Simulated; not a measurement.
ZnCdTeSe in space group P3m1 (No. 156; Zn on 1b, Cd on 1c, Te on 1b, Se on 1c), PBE in a plane-wave PAW code, all energies at zero smearing, with the estimated change up to a 700 eV cutoff added, with one set of potentials and settings (totals compare only within such a set). Cell of 4 atoms (1 Zn, 1 Cd, 1 Te, 1 Se): -24024.494 eV.

```
element                reference phase  E (eV/atom)
-------  -----------------------------  -----------
Zn           C2/m, 3 atoms in the cell   -3319.0295
Cd       P6_3/mmc, 2 atoms in the cell   -8254.4547
Te         P3_221, 3 atoms in the cell   -6979.9590
Se         P3_121, 3 atoms in the cell   -5469.0798
```

Formation energy per atom, worked out: (-24024.494 − 1×(-3319.0295) − 1×(-8254.4547) − 1×(-6979.9590) − 1×(-5469.0798))/4 = -0.493 eV/atom (-48 kJ per mol of atoms), at 0 K, without zero-point energy or fitted corrections.

The first step of the workflow began from a Materials Project structure, measured or hypothetical; the Crystallography Open Database copy checked does not list it. Whether it is the stable phase at ambient conditions was not checked. The cell was relaxed with PBE under the symmetry of its start; whether a distortion lowers the energy is not shown. The references are the lowest solids computed at this level, not always the standard phases. Spin–orbit coupling is left out wherever it is not named.

Potentials: the later of the program's two PAW sets.
